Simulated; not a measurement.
Question: Free-standing sheets of ISi, capped honeycomb (chair)-type layer and SnH, capped honeycomb (chair)-type layer are relaxed with DFT-PBE with PAW potentials. Aligned at the vacuum level, what band offsets and what type of junction result?

Answer: ISi: VBM -4.71, CBM -4.16 eV; SnH: VBM -5.01, CBM -4.58 eV. Valence offset 0.30 eV (ISi higher), conduction offset 0.42 eV (SnH lower): type II (staggered).

Mismatch of the primitive lattice constants: 4.063 against 4.717 Å, 13.9 %.

Natural alignment of Kohn–Sham levels: no interface dipole, strain or quasiparticle shift.

All cells were relaxed under the symmetry of their starts (and spin orders); stability against distortions was not tested throughout. Scalar-relativistic: spin–orbit coupling is off unless named, which matters more the heavier the elements. Constructed layers (a layer type filled with these elements): ISi, capped honeycomb (chair)-type layer; SnH, capped honeycomb (chair)-type layer.

Potentials: the later of the program's two PAW sets.

Edges and masses are those of Kohn–Sham bands, whose gap is no quasiparticle gap.
